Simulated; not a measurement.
# What moves the field gradients of InSe?

Cell of run 1: a Materials Project structure (computed, not necessarily an observed phase).

```cif
data_InSe
_symmetry_space_group_name_H-M 'P6_3/mmc'
_symmetry_Int_Tables_number 194
_cell_length_a 4.0417
_cell_length_b 4.0417
_cell_length_c 17.4284
_cell_angle_alpha 90.000
_cell_angle_beta 90.000
_cell_angle_gamma 120.000
loop_
_atom_site_label
_atom_site_type_symbol
_atom_site_symmetry_multiplicity
_atom_site_Wyckoff_symbol
_atom_site_fract_x
_atom_site_fract_y
_atom_site_fract_z
In In 4 f 0.3333 0.6667 0.3303
Se Se 4 f 0.3333 0.6667 0.5973
```

One atom of each set is listed.

Relaxed positions (PBE, cell held):

In (0.3333, 0.6667, 0.3306)
Se (0.3333, 0.6667, 0.5953)

All runs are DFT with the program (plane waves and PAW, scalar-relativistic unless spin–orbit coupling is named, Γ-centred meshes, Fermi–Dirac smearing where given) in this cell.

Run 1: PBE, atoms as given; 420 eV, 9×9×2 k-points, smearing 0.05 eV.
Run 2: PBE, atoms relaxed; 420 eV, 9×9×2 k-points, smearing 0.05 eV.
Run 3: r2SCAN, at the relaxed atoms; 500 eV, 9×9×2 k-points, smearing 0.05 eV.

```tsv
run	In V_zz (η)	Se V_zz (η)
1	-10.81 (0.00)	-7.96 (0.00)
```

The results of the other runs, out of order. V_zz in 10²¹ V/m².

```
result    In V_zz (η)   Se V_zz (η)
     A  -11.70 (0.00)  -6.40 (0.00)
     B  -10.76 (0.00)  -6.64 (0.00)
```

(1) Which result belongs to which run?

## Answers

(1) A is run 3, B is run 2. Taken one at a time, the positions of the atoms (as given or relaxed) move the tensors on these sites by up to 1.33 (largest principal value of the change, on Se), the functional (r2SCAN with its higher cutoff) by 0.94 (In).

Without spin–orbit coupling (the program notes it for In) the gradients can shift by some per cent, and by up to a factor of two, as the program warns.

Time and hardware: 3 timed runs behind this (inputs of 8 atoms) took 29 to 59 s of wall time each, on one thread of Arm Neoverse V2. Launch command: `dft run input.yaml --threads 1 --pin off --max-ram 3072MiB --backend cpu --events-out ev --progress --plain --runs-dir out`. The hosts were shared, and the program was a development build.
